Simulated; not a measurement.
A run. Input:

Input:
```yaml
crystal:
  lattice:
    - [-3.9604407312, 0.0, 0.0]
    - [-0.0036390094, -0.0058379579, -9.617021148]
    - [-1.9799813865, -3.4301838775, 0.0]
  atoms:
    - { symbol: In, position: [0.6666726686, 0.1934908092, 0.6664259826] }
    - { symbol: In, position: [0.3333273314, 0.8065091908, 0.3335740174] }
    - { symbol: Se, position: [0.0, 0.0, 0.0] }
    - { symbol: Se, position: [0.6666743426, 0.66869421, 0.6671789783] }
    - { symbol: Se, position: [0.3333256574, 0.33130579, 0.3328210217] }
kpoints:
  mp_grid: { grid: [8, 3, 8] }
hamiltonian:
  xc: r2scan
  dispersion: d4
  pseudopotentials: { kind: paw }
scf:
  occupations: { method: gaussian, width: 0.01 }
relax:
  f_tol: 0.01
  max_steps: 60
  cell: { stress_tol: 0.008 }
output: { eigenvalues: true }
```

Output (shortened):

```
Pseudopotential: In, paw, valence charge 13
Pseudopotential: Se, paw, valence charge 16
Functional definition: r2SCAN
Crystal: 5 atoms, lattice volume = 130.648 Å³
Basis set: ecut = 500 eV, 3281 PW (Γ), exchange–correlation on 120×288×120 points (64 copies of the dense FFT grid, shifted against one another)
Bands: 45, of which v1, the nominal top of the filled ones, is band 37 counted from 1 (36 counted from 0)
Symmetry: 2 space group operations
Space group: P-1 (ITA 2), of the structure as read, at distance tolerance 5.1e-5 Å
k-points: 98 of 192
SCF iter   1: F=—  HF=-27661.901687 eV  |F-HF|=—  |Δ(HF+E_count)|=         —  Δρ=7.29e-3  dr2=1.01e-1  dr2_τ=1.70e-2  ethr=1.77e-3  ⟨swp⟩=6.4  Hψ=17598  notcnv=0  defer=1
preconditioner: auto → Resta (q_TF=auto, 2.482 Å⁻¹)
SCF iter   2: F=—  HF=-27661.915493 eV  |F-HF|=—  |Δ(HF+E_count)|=   1.38e-2  Δρ=3.38e-3  dr2=1.24e-2  dr2_τ=6.26e-4  ethr=1.37e-4  ⟨swp⟩=3.5  Hψ=9440  notcnv=0  defer=246
SCF iter   3: F=—  HF=-27661.916263 eV  |F-HF|=—  |Δ(HF+E_count)|=   7.70e-4  Δρ=1.24e-3  dr2=2.39e-3  dr2_τ=6.28e-5  ethr=1.67e-5  ⟨swp⟩=2.9  Hψ=7652  notcnv=0  defer=246
SCF iter   4: F=—  HF=-27661.916399 eV  |F-HF|=—  |Δ(HF+E_count)|=   1.36e-4  Δρ=2.97e-4  dr2=1.17e-4  dr2_τ=4.55e-6  ethr=3.23e-6  ⟨swp⟩=2.0  Hψ=5755  notcnv=0  defer=246
SCF iter   5: F=—  HF=-27661.916435 eV  |F-HF|=—  |Δ(HF+E_count)|=   3.59e-5  Δρ=1.08e-4  dr2=1.22e-5  dr2_τ=5.81e-7  ethr=1.58e-7  ⟨swp⟩=2.0  Hψ=7952  notcnv=0  defer=246
SCF iter   6: F=—  HF=-27661.916438 eV  |F-HF|=—  |Δ(HF+E_count)|=   3.23e-6  Δρ=2.98e-5  dr2=1.20e-6  dr2_τ=7.59e-8  ethr=1.65e-8  ⟨swp⟩=2.0  Hψ=7790  notcnv=0  defer=246
SCF iter   7: F=-27661.916439 eV  HF=-27661.916439 eV  |F-HF|=5.92e-8  |Δ(HF+E_count)|=   7.75e-7  Δρ=7.45e-6  dr2=6.44e-8  dr2_τ=1.46e-9  ethr=1.35e-10  ⟨swp⟩=8.4  Hψ=24768  notcnv=0
SCF 1 converged in 7 iterations: F = -27661.916439 eV  dr2 = 6.44e-8
relax step   1: F+E_penalty+E_count = -27661.91643903 eV  Δ(F+E_penalty+E_count) = +0.000e0 eV  max|allowed force component| = 7.354e-4 eV/Å  Δτ_max = 0.0000 Å  P = -0.011 GPa  Ω = 130.648 Å³  (7 SCF iters, dr2 threshold 1.00e-7 eV, accepted)
Crystal: 5 atoms, lattice volume = 130.560 Å³
iter 1 solved again at ethr=5.27e-8 eV; its pass at ethr=3.10e-3 eV (dr2=3.90e-5 eV) is discarded
SCF iter   1: F=—  HF=-27661.916373 eV  |F-HF|=—  |Δ(HF+E_count)|=         —  Δρ=1.61e-4  dr2=3.61e-5  dr2_τ=8.45e-5  ethr=5.27e-8  ⟨swp⟩=3.0  Hψ=19607  notcnv=0
preconditioner: auto → Resta (q_TF=auto, 2.482 Å⁻¹)
SCF iter   2: F=—  HF=-27661.916441 eV  |F-HF|=—  |Δ(HF+E_count)|=   6.77e-5  Δρ=7.70e-5  dr2=6.36e-6  dr2_τ=2.95e-7  ethr=4.87e-8  ⟨swp⟩=2.0  Hψ=6913  notcnv=0
SCF iter   3: F=—  HF=-27661.916438 eV  |F-HF|=—  |Δ(HF+E_count)|=   3.28e-6  Δρ=3.46e-5  dr2=1.16e-6  dr2_τ=4.10e-8  ethr=8.59e-9  ⟨swp⟩=2.8  Hψ=6730  notcnv=0
SCF iter   4: F=—  HF=-27661.916438 eV  |F-HF|=—  |Δ(HF+E_count)|=   3.31e-7  Δρ=1.00e-5  dr2=1.59e-7  dr2_τ=1.11e-8  ethr=1.57e-9  ⟨swp⟩=2.0  Hψ=7546  notcnv=0
SCF iter   5: F=—  HF=-27661.916438 eV  |F-HF|=—  |Δ(HF+E_count)|=   4.50e-8  Δρ=3.02e-6  dr2=1.25e-8  dr2_τ=3.41e-10  ethr=2.14e-10  ⟨swp⟩=2.0  Hψ=8036  notcnv=0
SCF iter   6: F=—  HF=-27661.916438 eV  |F-HF|=—  |Δ(HF+E_count)|=   6.52e-9  Δρ=7.31e-7  dr2=9.50e-10  dr2_τ=3.14e-11  ethr=1.69e-11  ⟨swp⟩=2.0  Hψ=8036  notcnv=0
SCF iter   7: F=-27661.916438 eV  HF=-27661.916438 eV  |F-HF|=6.55e-11  |Δ(HF+E_count)|=  3.97e-10  Δρ=2.79e-7  dr2=1.16e-10  dr2_τ=8.13e-12  ethr=1.13e-12  ⟨swp⟩=4.0  Hψ=15680  notcnv=0
SCF 2 converged in 7 iterations: F = -27661.916438 eV  dr2 = 1.16e-10
relax step   2: F+E_penalty+E_count = -27661.91643823 eV  Δ(F+E_penalty+E_count) = +7.975e-7 eV  max|allowed force component| = 3.500e-3 eV/Å  Δτ_max = 0.0021 Å  P = +0.004 GPa  Ω = 130.560 Å³  energy of the carried Pulay correction = +6.744e-6 eV  (7 SCF …
Crystal: 5 atoms, lattice volume = 130.620 Å³
iter 1 solved again at ethr=3.12e-8 eV; its pass at ethr=3.10e-3 eV (dr2=2.31e-5 eV) is discarded
SCF iter   1: F=—  HF=-27661.916402 eV  |F-HF|=—  |Δ(HF+E_count)|=         —  Δρ=1.30e-4  dr2=2.16e-5  dr2_τ=5.60e-5  ethr=3.12e-8  ⟨swp⟩=2.4  Hψ=19475  notcnv=0
preconditioner: auto → Resta (q_TF=auto, 2.482 Å⁻¹)
SCF iter   2: F=—  HF=-27661.916447 eV  |F-HF|=—  |Δ(HF+E_count)|=   4.53e-5  Δρ=5.99e-5  dr2=3.57e-6  dr2_τ=1.94e-7  ethr=2.92e-8  ⟨swp⟩=2.0  Hψ=6588  notcnv=0
SCF iter   3: F=—  HF=-27661.916444 eV  |F-HF|=—  |Δ(HF+E_count)|=   3.87e-6  Δρ=2.69e-5  dr2=6.75e-7  dr2_τ=2.39e-8  ethr=4.83e-9  ⟨swp⟩=2.8  Hψ=6829  notcnv=0
SCF iter   4: F=—  HF=-27661.916444 eV  |F-HF|=—  |Δ(HF+E_count)|=   2.50e-7  Δρ=8.25e-6  dr2=1.17e-7  dr2_τ=6.67e-9  ethr=9.12e-10  ⟨swp⟩=2.0  Hψ=7546  notcnv=0
SCF iter   5: F=—  HF=-27661.916444 eV  |F-HF|=—  |Δ(HF+E_count)|=   2.69e-8  Δρ=2.39e-6  dr2=8.04e-9  dr2_τ=2.51e-10  ethr=1.58e-10  ⟨swp⟩=2.0  Hψ=8036  notcnv=0
SCF iter   6: F=—  HF=-27661.916444 eV  |F-HF|=—  |Δ(HF+E_count)|=   4.07e-9  Δρ=5.18e-7  dr2=4.90e-10  dr2_τ=1.06e-11  ethr=1.09e-11  ⟨swp⟩=2.0  Hψ=8036  notcnv=0
SCF iter   7: F=—  HF=-27661.916444 eV  |F-HF|=—  |Δ(HF+E_count)|=  3.35e-10  Δρ=2.01e-7  dr2=6.56e-11  dr2_τ=4.71e-12  ethr=1.00e-12  ⟨swp⟩=2.0  Hψ=8036  notcnv=0
SCF iter   8: F=—  HF=-27661.916444 eV  |F-HF|=—  |Δ(HF+E_count)|=  1.82e-11  Δρ=7.22e-8  dr2=9.38e-12  dr2_τ=2.27e-13  ethr=1.00e-12  ⟨swp⟩=2.0  Hψ=4894  notcnv=0
SCF iter   9: F=-27661.916444 eV  HF=-27661.916444 eV  |F-HF|=1.09e-11  |Δ(HF+E_count)|=  1.09e-11  Δρ=2.21e-8  dr2=1.13e-12  dr2_τ=1.28e-14  ethr=1.00e-12  ⟨swp⟩=4.0  Hψ=17371  notcnv=0
SCF 3 converged in 9 iterations: F = -27661.916444 eV  dr2 = 1.13e-12
relax step   3: F+E_penalty+E_count = -27661.91644380 eV  Δ(F+E_penalty+E_count) = -4.766e-6 eV  max|allowed force component| = 2.712e-4 eV/Å  Δτ_max = 0.0006 Å  P = -0.001 GPa  Ω = 130.620 Å³  energy of the carried Pulay correction = +2.081e-6 eV  (9 SCF iters, accepted)
Crystal: 5 atoms, lattice volume = 130.620 Å³
iter 1 solved again at ethr=9.34e-8 eV; its pass at ethr=3.10e-3 eV (dr2=6.91e-5 eV) is discarded
SCF iter   1: F=—  HF=-27661.916440 eV  |F-HF|=—  |Δ(HF+E_count)|=         —  Δρ=5.04e-7  dr2=1.98e-10  dr2_τ=4.96e-11  ethr=9.34e-8  ⟨swp⟩=3.2  Hψ=28906  notcnv=0
preconditioner: auto → Resta (q_TF=auto, 2.482 Å⁻¹)
SCF iter   2: F=—  HF=-27661.916442 eV  |F-HF|=—  |Δ(HF+E_count)|=   1.75e-6  Δρ=2.74e-7  dr2=7.80e-11  dr2_τ=7.92e-12  ethr=1.00e-12  ⟨swp⟩=3.7  Hψ=12025  notcnv=0
SCF iter   3: F=—  HF=-27661.916442 eV  |F-HF|=—  |Δ(HF+E_count)|=  2.18e-11  Δρ=1.68e-7  dr2=2.72e-11  dr2_τ=1.46e-12  ethr=1.00e-12  ⟨swp⟩=1.0  Hψ=4410  notcnv=0
SCF iter   4: F=—  HF=-27661.916442 eV  |F-HF|=—  |Δ(HF+E_count)|=  1.09e-11  Δρ=4.12e-8  dr2=1.69e-12  dr2_τ=1.02e-13  ethr=1.00e-12  ⟨swp⟩=1.0  Hψ=4410  notcnv=0
SCF iter   5: F=-27661.916442 eV  HF=-27661.916442 eV  |F-HF|=1.09e-11  |Δ(HF+E_count)|=  7.28e-12  Δρ=1.08e-8  dr2=1.94e-13  dr2_τ=1.05e-14  ethr=1.00e-12  ⟨swp⟩=5.0  Hψ=16313  notcnv=0
SCF 4 converged in 5 iterations: F = -27661.916442 eV  dr2 = 1.94e-13
relax step   4: F+E_penalty+E_count = -27661.91644208 eV  Δ(F+E_penalty+E_count) = +1.716e-6 eV  max|allowed force component| = 2.717e-4 eV/Å  Δτ_max = 0.0000 Å  P = -0.001 GPa  Ω = 130.620 Å³  stress off target by 3.77e-3 GPa  SCF on the basis re-selected at …
basis re-selected at this cell: Δ(F+E_penalty+E_count) = +1.716e-6 eV, ΔP =  0.000 GPa vs the last step
the relaxation is at rest under the 2 symmetry operations that the run kept from its start: a minimum is not shown …
SCF converged after 5 iterations
Stability not checked: this state was not tested for a lower state beside it, because too few of the mixer's solves of this state at the end of the SCF gave a …
Free energy (F): -27661.916442 eV
Harris-Foulkes:  -27661.916442 eV  (|F-HF|=1.09e-11)
Internal energy: -27661.916442 eV  (E = F + TS)
E sigma→0 (E₀):  -27661.916442 eV
Fermi energy:    7.521541 eV
--- Per-component energies (eV) ---
  E_band       = -1286.766492
  E_kinetic    = 843.547992
  E_local      = -10215.627381  (includes V_loc(G=0)·N_el)
  E_nonlocal   = -1047.928665
  E_hartree    = 4821.758954
  E_xc         = -695.379077
  E_vxc        = -527.970020  (∫ρ·V_xc dr)
  E_paw        = -14148.674035  (= ΣΔE_a)
  E_vpaw       = -11.944945  (= ΣTr[D̂ρ^β])
  E_aug_tail   = -0.000615  (compensation charges beyond the density's cutoff)
  E_vtau       = 29.639240  (kinetic-family band-sum trace: ∫τ·v_τ [+ j·A + Jᵃ·Aᵃ] dr)
  E_ewald      = -7215.617733
  E_disp       = -0.632664  (pairwise vdW)
  E_core_change = -3.363219  (= ΣΔE_core)
  E_smearing   =  0.000000  (= −TS)
  E_closure    = 0.000000  (closes the sum)
  Σ components = -27661.916442   (vs F -27661.916442, Δ=0.00e0)
  [band-id]    e_kinetic+e_local+e_nonlocal+2·e_hartree+e_vxc+e_vpaw+e_augmentation_tail+e_vtau = -1286.766486   (vs E_band -1286.766492, Δ=5.63e-6)
--- Forces (eV/Å), atoms counted from 1 ---
  atom   1  In     0.00019101     0.00023657     0.00010808
  atom   2  In    -0.00019101    -0.00023657    -0.00010808
  atom   3  Se     0.00000000     0.00000000     0.00000000
  atom   4  Se     0.00017042     0.00026398    -0.00027170
  atom   5  Se    -0.00017042    -0.00026398     0.00027170
  max |Σ_I F_I| component: 0.00e0 eV/Å
--- Stress (GPa, compression-positive) ---
       -0.000194       0.000488      -0.001455
        0.000488      -0.001441      -0.002201
       -0.001455      -0.002201      -0.001415
  P = ⅓ Tr σ = -0.0010 GPa (-0.010 kbar)
--- Band table (eV; the first three rows and the last of 98) ---
  k-point 0: bands = ["-40.1689", "-40.1689", "-40.1598", "-40.1598", "-40.1542", "-39.9617", "-39.9617", "-39.9617", "-39.9617", "-39.9351", "-39.9350", "-39.9349", "-39.9349", "-39.9238", "-39.9237", "-7.2606", "-7.2606", "-7.2471", "-7.2471", "-7.2388", …
  k-point 1: bands = ["-40.1689", "-40.1689", "-40.1598", "-40.1598", "-40.1541", "-39.9617", "-39.9617", "-39.9617", "-39.9617", "-39.9351", "-39.9351", "-39.9350", "-39.9349", "-39.9237", "-39.9237", "-7.3494", "-7.3217", "-7.2534", "-7.2406", "-7.2086", …
  k-point 2: bands = ["-40.1689", "-40.1687", "-40.1599", "-40.1598", "-40.1541", "-39.9617", "-39.9617", "-39.9615", "-39.9615", "-39.9351", "-39.9351", "-39.9350", "-39.9349", "-39.9237", "-39.9236", "-7.5009", "-7.4358", "-7.2433", "-7.2286", "-7.1945", …
  k-point 97: bands = ["-40.1689", "-40.1686", "-40.1599", "-40.1598", "-40.1540", "-39.9617", "-39.9617", "-39.9614", "-39.9614", "-39.9351", "-39.9351", "-39.9350", "-39.9349", "-39.9235", "-39.9235", "-7.6380", "-7.5499", "-7.2951", "-7.2318", "-7.1903", …
--- Relaxed structure (3 steps of the walk, 2 accepted, 1 SCFs on fresh bases) ---
  F+E_penalty+E_count = -27661.91644208 eV   max|allowed force component| = 2.717e-4 eV/Å   (the final SCF, on the basis selected at the relaxed cell)
  cell:  # Å, volume = 130.6200 Å³
    - [-3.959935141425683, -3.056579021071951e-5, 0.00015634677648208276]
    - [-0.003258937644819716, -0.005214286295091205, -9.61766665264886]
    - [-1.9797550955080636, -3.429682350404293, 0.0003003104465760093]
  atoms:
    - { symbol: In, position: [0.6666691278428784, 0.19350474022324585, 0.666486398144182] }
    - { symbol: In, position: [0.3333308721571215, 0.8064952597767543, 0.3335136018558179] }
    - { symbol: Se, position: [0.0,  0.0, 0.0] }
    - { symbol: Se, position: [0.6666754547969828, 0.6686597118272858, 0.6670561392895595] }
    - { symbol: Se, position: [0.33332454520301696, 0.33134028817271427, 0.33294386071044046] }
```

Cost: very roughly 5 core-minutes on shared cores.

Space group P-3m1 (La2O3 or Ni2Al3 type). The workflow started from a Materials Project entry (that database holds measured and hypothetical structures alike); the Crystallography Open Database copy checked does not list it. COD files the formula under space group No. 160, 166, 169, 170, so this cell is another polymorph or a model. Whether it is the stable phase at ambient conditions was not checked. Symmetry was held in the r²SCAN+D4 relaxation; its stability against distortions is not shown here. Point labels and valley counts follow the cell and symmetry of the run, lower than the named group. Scalar-relativistic: spin–orbit coupling is off unless named, which matters more the heavier the elements.

Potentials: the later of the program's two PAW sets.

The program is a plane-wave DFT code.
